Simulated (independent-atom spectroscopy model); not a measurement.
Ion backscattering of HoCoB₄

Material: HoCoB₄, density 7.863 g/cm³ (from a DFT-relaxed cell). Simulated ion backscattering from a thin film (Rutherford cross sections with L'Ecuyer screening, mean atomic weights, no energy loss or resonances); ideal resolution, and atoms about as light as the ion give no peak.

Input settings:

```yaml
task: "rbs"
elements: ["Ho", "Co", "B"]
counts: [1, 1, 4]
density: 7.863   # g/cm^3
ion: "He"
ion_energy: 2.0   # MeV
scattering_angle: 160   # deg
```

Conditions: 2 MeV ⁴He ions, scattering angle 160°.

```
energy (keV)  assignment  relative intensity  kinematic factor  cross section (b/sr)
         442           B                 1.7            0.2209                0.0261
        1536          Co                16.3            0.7681                 0.991
        1820          Ho               100.0            0.9101                  6.09
```
